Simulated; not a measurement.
# Polymorphs of CrWN2

Theory: DFT PBE, scalar-relativistic, plane waves, PAW. Settings: cutoff 420 eV, Γ-centred meshes spaced at most about 0.3 Å⁻¹, and about 0.25 Å⁻¹ or finer for metals (2π included), Gaussian smearing. Spin is collinear in cells that carry moments; the others ran without spin or lost their moments.

The zero of energy is the elements' standard structures at the same level (N₂ as a molecule); no fitted shifts are applied.

All energies are static (0 K, no zero-point motion). Larger cells and other orderings weren't all tried, so the list isn't exhaustive. Spin–orbit coupling, which can matter for W, is left out. Another magnetic order may lie lower.

Invented guesses and database cells were relaxed alike, and ends that match in structure, energy and magnetic state were merged. ΔE counts from the first row. Coordination counts N atoms around Cr and W (those within 1.25 times the shortest such distance or 1.15 times the sum of covalent radii). The ends were matched against large subsets of the Crystallography Open Database and the Materials Project, so a missing match doesn't prove that a structure is unreported.

```json
{"#": "1", "reached from": "random cell", "type and space group": "P-3m1 (No. 164)", "atoms": "4", "Å³/atom": "9.2", "coordination": "Cr 6, W 6", "ΔE (meV/atom)": "0", "gap on mesh (eV)": "0.00", "moments": "none", "in databases": "no match"}
{"#": "2", "reached from": "a Materials Project cell", "type and space group": "R3m (No. 160)", "atoms": "4", "Å³/atom": "9.6", "coordination": "Cr 6, W 6", "ΔE (meV/atom)": "32", "gap on mesh (eV)": "0.00", "moments": "parallel, 2.0 μB", "in databases": "Materials Project"}
{"#": "3", "reached from": "random cell", "type and space group": "P4/mmm (No. 123)", "atoms": "4", "Å³/atom": "9.7", "coordination": "Cr 6, W 6", "ΔE (meV/atom)": "223", "gap on mesh (eV)": "0.00", "moments": "parallel, 2.2 μB, with smaller opposite ones on W", "in databases": "no match"}
{"#": "4", "reached from": "random cell", "type and space group": "I4/mmm (No. 139)", "atoms": "4", "Å³/atom": "11.8", "coordination": "Cr 4, W 4", "ΔE (meV/atom)": "330", "gap on mesh (eV)": "0.00", "moments": "parallel, 1.8 μB, with smaller opposite ones on W", "in databases": "no match"}
```

The lowest: Space group P-3m1 (No. 164), trigonal, a = 2.802 Å, c = 5.437 Å. Its energy over the elements is −0.32 eV/atom. It lies below the elements, which doesn't yet make it stable against other compounds or structures. It is an invented cell; the lowest one relaxed from a database has space group R3m (No. 160) and lies 32 meV/atom higher.

Space group P-3m1 (No. 164). a = 2.802 Å, b = 2.802 Å, c = 5.437 Å, α = 90.00°, β = 90.00°, γ = 120.00°
| atom | site | symmetry | x | y | z |
| --- | --- | --- | --- | --- | --- |
| Cr | 1b | -3m. | 0.0000 | 0.0000 | 0.5000 |
| W | 1a | -3m. | 0.0000 | 0.0000 | 0.0000 |
| N | 2d | 3m. | 0.3333 | 0.6667 | 0.7333 |

The second: Space group R3m (No. 160), trigonal, a = 2.900 Å, c = 15.843 Å. Cr has 6 N at 2.10–2.13 Å, 1 W at 2.63 Å, 6 Cr at 2.90 Å and 3 W at 3.13 Å; around W lie 6 N at 2.14–2.16 Å, 1 Cr at 2.63 Å, 6 W at 2.90 Å and 3 Cr at 3.13 Å; N on its first site has 3 Cr at 2.13 Å and 3 W at 2.14 Å; around N on its second site lie 3 Cr at 2.10 Å and 3 W at 2.16 Å. Counting N atoms around Cr and W, the first and the second both have Cr 6, W 6. Cells relaxed within their symmetry can be saddle points. Some candidate types were left out of the draw beforehand, so a known form may be missing.
